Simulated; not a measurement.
HgTe in space group P3_221 (No. 154; Hg on 3a, Te on 3b), the unnamed program at the PBE level (PAW), all energies at zero smearing, with the estimated change up to a 700 eV cutoff added, with one set of potentials and settings (totals compare only within such a set). Cell of 6 atoms (3 Hg, 3 Te): -62380.919 eV.

```
element                reference phase  E (eV/atom)
-------  -----------------------------  -----------
Hg       P6_3/mmc, 2 atoms in the cell  -13813.4607
Te         P3_221, 3 atoms in the cell   -6979.9590
```

Formation energy per atom, worked out: (-62380.919 − 3×(-13813.4607) − 3×(-6979.9590))/6 = -0.110 eV/atom (-11 kJ per mol of atoms), at 0 K, without zero-point energy or fitted corrections.

The first step of the workflow began from a Materials Project structure, measured or hypothetical; the Crystallography Open Database copy checked does not list it. It is not the phase usual at ambient conditions (space group No. 216). The PBE relaxation kept the symmetry of its start; whether a distortion lowers the energy is not shown. The references are the lowest solids computed at this level, not always the standard phases. Scalar-relativistic: spin–orbit coupling is off unless named, which matters more the heavier the elements.

Potentials: the later of the program's two PAW sets.
